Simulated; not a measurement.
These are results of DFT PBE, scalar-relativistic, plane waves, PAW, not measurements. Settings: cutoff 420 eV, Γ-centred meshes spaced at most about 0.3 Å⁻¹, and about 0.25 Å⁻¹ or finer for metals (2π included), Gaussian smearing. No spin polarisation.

The zero of energy is the elements' standard structures at the same level; no fitted shifts are applied.

All energies are static (0 K, no zero-point motion). For metals, differences of a few meV/atom aren't resolved. These runs have no spin–orbit coupling, which can matter for Ta.

The competitors are the elements and 12 reference phases of this chemical system (from databases or known types, among them Ta2Si, Ta3Si, Ta5Si3, TaSi2, TaTi, TaTi3, Ti3Si, Ti5Si), relaxed at the same level; other known phases may be missing.

Task: Suggest a crystal containing Ta, Ti and Si that lies within 0.1 eV/atom of the hull of database phases or under it, and is metallic.

Result: Ta₃TiSi₈, space group C222 (No. 21), at -0.484 eV/atom against the elements, with no gap on its mesh. Ti has 8 Si at 2.58–2.71 Å, 2 Si at 2.89 Å and 4 Ta at 3.25 Å; Ta on a site of symmetry 222 is surrounded by 8 Si at 2.63–2.73 Å, 2 Si at 2.93 Å and 4 Ta at 3.24 Å; Ta on a site of symmetry 2 has 10 Si at 2.61–2.89 Å, 2 Ta at 3.24 Å and 2 Ti at 3.25 Å; Si on a site of symmetry 2 is surrounded by 3 Si at 2.54–2.60 Å, 4 Ta at 2.61–2.73 Å, 1 Ti at 2.89 Å, 2 Si at 2.90 Å and 4 Si at 3.23–3.25 Å; 2 more sites not described.

```cif
data_structure
_symmetry_space_group_name_H-M 'C222'
_symmetry_Int_Tables_number 21
_cell_length_a 8.3876
_cell_length_b 8.6813
_cell_length_c 4.7991
_cell_angle_alpha 90.000
_cell_angle_beta 90.000
_cell_angle_gamma 90.000
_cell_volume 349.45
loop_
_atom_site_label
_atom_site_type_symbol
_atom_site_symmetry_multiplicity
_atom_site_Wyckoff_symbol
_atom_site_fract_x
_atom_site_fract_y
_atom_site_fract_z
_atom_site_occupancy
Ti1 Ti 2 b 0.50000 0.00000 0.00000 1
Ta1 Ta 2 d 0.00000 0.00000 0.50000 1
Ta2 Ta 4 k 0.25000 0.25000 0.25231 1
Si1 Si 4 e 0.84508 0.00000 0.00000 1
Si2 Si 4 f 0.34958 0.00000 0.50000 1
Si3 Si 8 l 0.40595 0.75200 0.24581 1
```

The lowest competing mixture:

| phase | space group | source | share of atoms | ΔE_f (eV/atom) |
| --- | --- | --- | --- | --- |
| TaSi2 | P6_422 (No. 181) | COD | 0.7500 | -0.479 |
| TiSi2 | Cmcm (No. 63) | Materials Project | 0.2500 | -0.566 |

The candidate lies 17 meV/atom above it. The candidate matches no cell in the subsets of the Crystallography Open Database and the Materials Project at hand. Such a margin is small enough for a metastable phase. Checks: no imaginary mode on a 1×1×2 q mesh. It holds Si–Si bonds in all directions (shortest 2.52 Å). Other answers may fit too; this one was computed.
